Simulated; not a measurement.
MoW (CsCl type, Pm-3m) at seven volumes, the unnamed program at the PBEsol level (PAW), scaled uniformly. One row is withheld.

```tsv
V (Å³/atom)	P (GPa)
14.113	34.32
14.578	21.06
15.044	9.73
15.509	0.00
15.974	-8.35
16.439	?
16.905	-21.66
```

### Question
Fit the shown pressures and predict the withheld one.

### Answer
P = (3/2)B₀(x^(7/2) − x^(5/2))[1 + (3/4)(B′ − 4)(x − 1)] with x = (V₀/V)^(2/3). Least squares on the six rows gives V₀ = 15.509 Å³/atom, B₀ = 300 GPa, B′ = 4.10. At V = 16.439, x = 0.9619 and P = -15.51 GPa. The run itself gave -15.51 GPa.

The start of the workflow was typed in or built on a structure type; neither database checked (COD, Materials Project) lists it. Whether it is the stable phase at ambient conditions was not checked. The PBEsol relaxation kept the symmetry of its start; of distortions, only those at the zone centre were tested. No spin polarisation was allowed. Scalar-relativistic: spin–orbit coupling is off unless named, which matters more the heavier the elements.

Potentials: the earlier of the program's two PAW sets. The files were generated under PBE; for other functionals the program regenerates the frozen cores, and for LDA and PBEsol the local potential too.
